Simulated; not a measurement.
V2O3:
```
V2O3
1.0
    4.16308     2.41806     0.00000
   -4.16308     2.41806     0.00000
   -2.41980     0.00000     4.58218
V O
4 6
Direct
  0.64101   0.80295   0.72205
  0.80295   0.64101   0.27795
  0.36239   0.20045   0.77795
  0.20045   0.36239   0.22205
  0.44314   0.78764   0.00438
  0.56026   0.21575   0.49562
  0.94442   0.94442   0.50000
  0.05898   0.05898   0.00000
  0.78764   0.44314   0.99562
  0.21575   0.56026   0.50438
```
The run started spin-polarised and ended antiferromagnetic.

Relaxed with PBEsol.

### Question
Map the electron localisation function on the plane through (0.803, 0.641, 0.278) spanned by u = [1, -1, 0] and v = [1, 1, 1] in lattice vectors, from PBEsol (plane waves, PAW).

### Answer
x is the fraction of u, y of v (the angle between them is 110°; rows are the nearest grid lines); atoms in the plane: V at (0.00, 0.00), O at (0.92, 0.22).
```
|7897201110158989862100000000000000027987|
|9862124321158886411111000000134542126899|
|7511467631136652124543100001467774114787|
|0148999973101114899986300036899986311110|
|1479999973100158999997200158999986311101|
|3689999851001589988984100368999974211113|
|3689998520002589999962000268999753211123|
|1112322100001368987500000124554211111111|
|1122110000000235543100000012221101111101|
|8887410122100011111122211000000001101368|
|9998411222101356542133321000000000002689|
|8887201221147899862133210000000000016898|
|9985101111268888862122100000000000026899|
|4320001101589898731110000000000000012344|
|1100000001467777421100000000000000000111|
|7520000012211111222112456531000001357887|
|9741000246664322221125788863100014799999|
|9841015899999863111289999996200379975799|
|9830037998789863111499778996201589842699|
|6210169986799731112597569984102799878996|
|2111159998998411111598899972003799999952|
|7874115898731257631299997510002456642147|
|9986212565213688852177764100000122211589|
|7897201110158989862100000000000000027987|
```
Scale: ten equal steps from 0.011 (start of '0') to 0.835 (end of '9'), in the order '0123456789'; x runs from 0.000 to 1.00, y from 0.000 (bottom) to 1.00 (top).

The density is the valence pseudo-density with augmentation charge, so density and ELF within about 1 Å of a nucleus are not all-electron values.

Space group C2/c. The first step of the workflow began from a Materials Project structure, measured or hypothetical; the Crystallography Open Database files this formula in space group No. 15, but the cells were not matched. It is not the phase usual at ambient conditions (space group No. 167). The PBEsol relaxation kept the symmetry of its start, as lowered by the spin order; whether a distortion lowers the energy is not shown. Spin order of the final state: antiferromagnetic, chosen from 3 collinear starts compared on coarse meshes (ties went to the first, and starts can fall back to one state), not a proven ground state. No Hubbard U is applied.

Potentials: the later of the program's two PAW sets.
